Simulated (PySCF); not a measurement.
## What different calculations give for BrCl2FSi (SMILES F[Si](Cl)(Cl)Br)

```json
[
 {"quantity": "dipole moment", "value": "0.76 D", "level": "M06-2X/def2-TZVP, PySCF", "conditions": "[1]"},
 {"quantity": "dipole moment", "value": "0.69 D", "level": "PBE/def2-TZVP, PySCF", "conditions": "[1]"},
 {"quantity": "highest occupied level", "value": "-10.45 eV", "level": "M06-2X/def2-TZVP, PySCF", "conditions": "[1]"},
 {"quantity": "highest occupied level", "value": "-7.84 eV", "level": "PBE/def2-TZVP, PySCF", "conditions": "[1]"},
 {"quantity": "mean static polarisability", "value": "62.2 bohr³", "level": "M06-2X/def2-TZVP, PySCF", "conditions": "[1]"},
 {"quantity": "mean static polarisability", "value": "65.0 bohr³", "level": "PBE/def2-TZVP, PySCF", "conditions": "[1]"},
 {"quantity": "orbital gap", "value": "10.64 eV", "level": "M06-2X/def2-TZVP, PySCF", "conditions": "[1]"},
 {"quantity": "orbital gap", "value": "6.11 eV", "level": "PBE/def2-TZVP, PySCF", "conditions": "[1]"}
]
```

[1] gas phase, geometry ωB97X-D3(BJ)/def2-SVP.

Each value carries the errors of the level beside it; levels differ from row to row.
